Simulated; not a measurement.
According to DFT-LDA with PAW potentials, ZrCl4 in the monoclinic phase (P2/c; Zr on 2e, Cl on 4g, Cl on 4g) relaxes to a = 6.144 Å, b = 7.147 Å, c = 6.075 Å, β = 109.2°. Cl on 4g has 2 nearest neighbours from 2.47 Å (bent). Against the elements it lies at -1.77 eV/atom, with no fitted shifts.

It is gapped at this level: 3.34 eV (indirect). Electrons at the band edge weigh 1.4, 3.2, 5.1 mₑ (principal values). The hole mass is 0.93, 1.0, 7.7 mₑ (principal values).

An equation-of-state fit gives a bulk modulus of 144 kbar.

The workflow started from a Materials Project entry (that database holds measured and hypothetical structures alike); the Crystallography Open Database files this formula in space group No. 13, but the cells were not matched. Its standing as an ambient phase is unchecked. The LDA relaxation kept the symmetry of its start; whether a distortion lowers the energy is not shown. The run is not spin-polarised. A crystal of weakly bound chains computed without a dispersion correction: the cell and the soft elastic constants depend strongly on that. The references are the lowest solids computed at this level, not always the standard phases (solids in place of the gases). Scalar-relativistic: spin–orbit coupling is off unless named, which matters more the heavier the elements.

Potentials: the earlier of the program's two PAW sets. The files were generated under PBE; for other functionals the program regenerates the frozen cores, and for LDA and PBEsol the local potential too.
